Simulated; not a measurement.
### Question
Ga in space group Cmcm (No. 63; Ga on 8g) is relaxed with r²SCAN (plane waves, PAW). What lattice parameters of the conventional cell result?

### Answer
a = 7.621 Å, b = 4.615 Å, c = 4.555 Å.

### Question
Give the free coordinates with the occupied sites.

### Answer
In one choice of origin and axes:

| atom | site | symmetry | x | y | z |
|---|---|---|---|---|---|
| Ga | 8g | ..m | 0.1629 | 0.1681 | 0.2500 |

The workflow started from a Materials Project entry (that database holds measured and hypothetical structures alike); the Crystallography Open Database files this formula in space group No. 63, but the cells were not matched. It is not the phase usual at ambient conditions (space group No. 64). Symmetry was held in the r²SCAN relaxation; its stability against distortions is not shown here. Axis ratios of metals converge slowly with the k-mesh, so a and c are less sure than the volume.

Potentials: the later of the program's two PAW sets.
